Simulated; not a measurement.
Input, command and steps of a relaxation.

```yaml
crystal:
  lattice:
    - [-3.9797267091, 3.9797267091, 3.9797267091]
    - [3.9797267091, -3.9797267091, 3.9797267091]
    - [3.9797267091, 3.9797267091, -3.9797267091]
  atoms:
    - { symbol: Ti, position: [0.5, 0.5, 0.0] }
    - { symbol: Ti, position: [0.0, 0.0, 0.0] }
    - { symbol: Ti, position: [0.0, 0.5, 0.5] }
    - { symbol: Ti, position: [0.5, 0.0, 0.5] }
    - { symbol: Cr, position: [0.25, 0.25, 0.5], spin: 3.0 }
    - { symbol: Al, position: [0.75, 0.75, 0.5] }
    - { symbol: Al, position: [0.75, 0.25, 0.0] }
    - { symbol: Al, position: [0.25, 0.75, 0.0] }
    - { symbol: Al, position: [0.75, 0.0, 0.25] }
    - { symbol: Al, position: [0.75, 0.5, 0.75] }
    - { symbol: Al, position: [0.25, 0.0, 0.75] }
    - { symbol: Al, position: [0.5, 0.25, 0.25] }
    - { symbol: Al, position: [0.0, 0.75, 0.25] }
    - { symbol: Al, position: [0.0, 0.25, 0.75] }
    - { symbol: Al, position: [0.5, 0.75, 0.75] }
basis:
  ecutwfc: 420
  xc_grid: 2
kpoints:
  mp_grid: { grid: [4, 4, 4], shift: [0.5, 0.5, 0.5] }
hamiltonian:
  xc: pbe
scf:
  occupations: { method: gaussian, width: 0.1 }
output:
  forces: true
  stress: false
  eigenvalues: true
  populations: true
  write_density: true
  write_potential: true
  elf: true
  volumetric_format: npy
magnetization:
  spin_polarized: true
relax:
  adjacent_minimum: "off"
  f_tol: 0.02
  max_steps: 60
```

```bash
dft run input.yaml --threads 4 --pin off --max-ram 10240MiB --backend cpu --events-out ev --progress --plain --runs-dir out
```

Theory: DFT PBE, scalar-relativistic, plane waves, PAW.

The cell holds a point defect: Cr on a Al site beside a Al vacancy, neutral.

Of 4 frames 3 are shown, positions in Å and forces in eV/Å; the SCF threshold varies from step to step.

```xyz
15
Lattice="-3.9797 3.9797 3.9797 3.9797 -3.9797 3.9797 3.9797 3.9797 -3.9797" Properties=species:S:1:pos:R:3:forces:R:3 pbc="T T T" step=1 free_energy_over_end_meV_per_atom=12.23
Ti    0.0000    0.0000    3.9797   -0.0938    0.0366    0.0845
Ti    0.0000    0.0000    0.0000   -0.1693   -0.0248   -0.1478
Ti    3.9797    0.0000    0.0000    0.1693   -0.0248   -0.1478
Ti    0.0000    3.9797    0.0000    0.0938    0.0366    0.0845
Cr    1.9899    1.9899    0.0000    0.0000   -0.0424    0.0283
Al    1.9899    1.9899    3.9797    0.0000   -0.1818   -0.2745
Al   -1.9899    1.9899    3.9797    0.0000    0.2942    0.2096
Al    1.9899   -1.9899    3.9797    0.0000    0.2287   -0.1820
Al   -1.9899    3.9797    1.9899    0.0000    0.2566    0.2677
Al    1.9899    3.9797    1.9899    0.0000   -0.3093   -0.2285
Al    1.9899    3.9797   -1.9899    0.0000   -0.2100    0.2760
Al    0.0000    1.9899    1.9899    0.4681   -0.2224   -0.2872
Al    3.9797   -1.9899    1.9899    0.0561    0.1927    0.3021
Al    3.9797    1.9899   -1.9899   -0.0561    0.1927    0.3021
Al    3.9797    1.9899    1.9899   -0.4681   -0.2224   -0.2872
15
Lattice="-3.9797 3.9797 3.9797 3.9797 -3.9797 3.9797 3.9797 3.9797 -3.9797" Properties=species:S:1:pos:R:3:forces:R:3 pbc="T T T" step=2 free_energy_over_end_meV_per_atom=0.40
Ti   -0.0342    0.0319    4.0332    0.0709    0.0497   -0.0216
Ti   -0.0828   -0.0272   -0.0618    0.0043   -0.0323    0.0677
Ti    4.0626   -0.0272   -0.0618   -0.0043   -0.0323    0.0677
Ti    0.0342    4.0116    0.0534   -0.0709    0.0497   -0.0216
Cr    1.9899    1.9484    0.0000    0.0000   -0.0229   -0.0787
Al    1.9899    1.9285    3.9386    0.0000    0.0319    0.0482
Al   -1.9899    2.0794    4.0188    0.0000   -0.0066    0.0320
Al    1.9899   -1.9269    3.9583    0.0000    0.0053    0.0380
Al   -1.9899    4.0086    2.0404    0.0000   -0.0112   -0.0608
Al    1.9899    3.9420    1.9356    0.0000    0.0356    0.0721
Al    1.9899    3.9630   -1.9367    0.0000    0.0451   -0.0616
Al    0.0811    1.9127    1.9238   -0.0372   -0.0212    0.0720
Al    3.9864   -1.9295    2.0514    0.0075   -0.0348   -0.1127
Al    3.9731    2.0503   -1.9284   -0.0075   -0.0348   -0.1127
Al    3.8986    1.9127    1.9238    0.0372   -0.0212    0.0720
15
Lattice="-3.9797 3.9797 3.9797 3.9797 -3.9797 3.9797 3.9797 3.9797 -3.9797" Properties=species:S:1:pos:R:3:forces:R:3 pbc="T T T" step=4 free_energy_over_end_meV_per_atom=0.00
Ti   -0.0250    0.0328    4.0264    0.0009   -0.0034   -0.0070
Ti   -0.0765   -0.0271   -0.0507   -0.0038    0.0001   -0.0175
Ti    4.0562   -0.0271   -0.0507    0.0038    0.0001   -0.0175
Ti    0.0250    4.0126    0.0467   -0.0009   -0.0034   -0.0070
Cr    1.9899    1.9507   -0.0107    0.0000   -0.0039   -0.0011
Al    1.9899    1.9380    3.9478    0.0000    0.0023    0.0069
Al   -1.9899    2.0751    4.0234    0.0000   -0.0018    0.0065
Al    1.9899   -1.9296    3.9602    0.0000   -0.0043    0.0081
Al   -1.9899    4.0033    2.0333    0.0000   -0.0084    0.0034
Al    1.9899    3.9447    1.9437    0.0000    0.0089    0.0012
Al    1.9899    3.9701   -1.9438    0.0000    0.0139    0.0083
Al    0.0791    1.9152    1.9340   -0.0053    0.0050   -0.0002
Al    3.9881   -1.9376    2.0373   -0.0032   -0.0050    0.0082
Al    3.9714    2.0421   -1.9424    0.0032   -0.0050    0.0082
Al    3.9006    1.9152    1.9340    0.0053    0.0050   -0.0002
```

The run took 2 min on 4 threads of Intel(R) Xeon(R) Processor @ 2.70GHz, with other jobs on the host, peak memory 1.1 GiB.

Only parallel moments were tried here.